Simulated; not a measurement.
The relaxed structure here is a generated cell of SiAs: the first start was made by a random draw of sites in a space group, and the end was not matched to a known phase here, so it may be hypothetical.

The end point of a relaxation of SiAs. Space group P4₂/mmc (No. 131). Calculation: PBE (plane waves to 420 eV, PAW, scalar-relativistic).

```cif
data_As2Si2
_chemical_formula_sum 'As2 Si2'
_space_group_name_H-M_alt 'P 1'
_space_group_IT_number 1
_cell_length_a 3.64104
_cell_length_b 3.64104
_cell_length_c 6.75289
_cell_angle_alpha 90.000
_cell_angle_beta 90.000
_cell_angle_gamma 90.000
loop_
_space_group_symop_operation_xyz
  'x, y, z'
loop_
_atom_site_label
_atom_site_type_symbol
_atom_site_fract_x
_atom_site_fract_y
_atom_site_fract_z
_atom_site_occupancy
As1 As 0.50000 0.00000 0.00000 1
As2 As 0.00000 0.50000 0.50000 1
Si1 Si 0.00000 0.00000 0.75000 1
Si2 Si 0.00000 0.00000 0.25000 1
```

For SiAs, the volume per atom is 22.38 Å³. The band gap comes out as no gap (metallic) and the density of states at the Fermi level is about 0.39 states/eV/atom (0.05 eV Fermi–Dirac broadening, 13×13×7 k-mesh). The shortest distances comes out as As–Si 2.48 Å; Si–Si 3.38 Å and the k-mesh is 13×13×7.

Band energies at high-symmetry points (eV from the Fermi level; labels of this space group; no spin-orbit coupling), from −5 eV up to 1.0 eV:

```tsv
point	energies
Γ	-2.74 -2.74 -2.73 -2.41 0.05 0.05 0.54
X	-4.85 -4.03 -2.12 -0.29 0.00 0.87
M	-4.23 -4.23 -3.04 -1.48 -0.54 -0.54
Z	-2.50 -2.50 -1.02 -1.02 0.47 0.47
R	-4.45 -4.40 -2.09 -2.07 0.17 0.89
A	-4.47 -4.47 -2.43 -2.43 -2.08 -2.08
```

The run was done without spin polarisation, so magnetic order was not tested.

The run could not lose the symmetry of its start, so the end can be a saddle point.
